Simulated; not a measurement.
Clean, relaxed (111) surface of Ag, space group Fm-3m (No. 225) (top face towards +c; atoms held fixed, by place in the list: 1, 2):

```yaml
crystal:
  lattice:
    - [2.86690, 0.00000, 0.00000]
    - [-1.43345, 2.48281, 0.00000]
    - [0.00000, 0.00000, 24.02245]
  atoms:
    - { symbol: Ag, position: [0.66667, 0.33333, 0.35384] }
    - { symbol: Ag, position: [0.33333, 0.66667, 0.45128] }
    - { symbol: Ag, position: [0.00000, 0.00000, 0.54722] }
    - { symbol: Ag, position: [0.66667, 0.33333, 0.64369] }
```

Method: DFT PBEsol, scalar-relativistic, plane waves, PAW. Plane waves to 420 eV, a k mesh through Γ of 12×12×1 on the computed 4-atom cell and Gaussian smearing (0.10 eV); no spin polarisation. A dipole correction removes the field between periodic images along c.

E_ads counts from the clean slab and the free adsorbate (spin-polarised where it has unpaired electrons); negative means bound. With the adsorbate the cell is lengthened along c to keep the vacuum.

**Question.** N (atom) is put at the bridge (Ag-Ag) at (0.17, 0.83) site, one adsorbate per 7.1 Å². What structure does it relax to?

**Answer.** E_ads = -1.56 eV. Contacts: N–Ag 2.06 Å.

```yaml
crystal:
  lattice:
    - [2.86690, 0.00000, 0.00000]
    - [-1.43345, 2.48281, 0.00000]
    - [0.00000, 0.00000, 26.02245]
  atoms:
    - { symbol: Ag, position: [0.66667, 0.33333, 0.32664] }
    - { symbol: Ag, position: [0.33333, 0.66667, 0.41659] }
    - { symbol: Ag, position: [0.99859, 0.00141, 0.50577] }
    - { symbol: Ag, position: [0.66571, 0.33429, 0.59686] }
    - { symbol: N, position: [0.33231, 0.66769, 0.64411] }
```

Each end is the local minimum or symmetric point that its start leads to. The slab is only 7.0 Å thick, so the energies aren't converged with thickness.

Spin polarisation was left out, and a magnetic state may lie lower.

Wall-clock times, where recorded: PBEsol cell relaxation, 7.3 s on 2 threads of Intel Xeon Platinum 8259CL (Skylake/Cascade Lake); PBEsol single point, 35 s on one thread (processor not recorded); PBEsol relaxation (4 runs, 4 to 5 atoms), 31 s to 2.9 min each on 2 threads of Arm Neoverse V1. Launch command of the longest: `dft run input.yaml --threads 2 --pin off --max-ram 5120MiB --backend cpu --events-out ev --progress --plain --runs-dir out`. This isn't a like-for-like benchmark. Some hosts were shared, and the program was a development build.
